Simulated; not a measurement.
An input:

Input:
```yaml
crystal:
  lattice:
    - [-3.318, 3.318, 3.318]
    - [3.318, -3.318, 3.318]
    - [3.318, 3.318, -3.318]
  atoms:
    - { symbol: Si, position: [0.2006, 0.2006, 0.2006] }
    - { symbol: Si, position: [0.5, 0.0, 0.2994] }
    - { symbol: Si, position: [0.2994, 0.5, 0.0] }
    - { symbol: Si, position: [0.0, 0.2994, 0.5] }
    - { symbol: Si, position: [0.7994, 0.7994, 0.7994] }
    - { symbol: Si, position: [0.5, 0.0, 0.7006] }
    - { symbol: Si, position: [0.7006, 0.5, 0.0] }
    - { symbol: Si, position: [0.0, 0.7006, 0.5] }
kpoints:
  mp_grid: { grid: [5, 5, 5] }
basis: { xc_grid: 2 }
hamiltonian:
  xc: pbesol
  pseudopotentials: { paw: { folder: ./paw }, kind: paw }
scf:
  occupations: { method: gaussian, width: 0.05 }
relax:
  f_tol: 0.02
  max_steps: 150
  cell: {}
output: { eigenvalues: true }
```

Task: How many symmetry operations and irreducible k-points will the run report?

Result: 24 operations, 11 of 125 k-points.

Task: With a cutoff of 420 eV, how many plane waves at Γ?

Result: 2899.

It took very roughly 6 core-seconds on shared server cores.

Space group Ia-3. The workflow started from an entry of the Crystallography Open Database (COD), which files this formula under 3 space groups. It is not the phase usual at ambient conditions (space group No. 227). The cell was relaxed with PBEsol under the symmetry of its start; its stability against distortions is not shown here.

Potentials: the earlier of the program's two PAW sets. The files were generated under PBE; for other functionals the program regenerates the frozen cores, and for LDA and PBEsol the local potential too.

The program is a plane-wave DFT code.
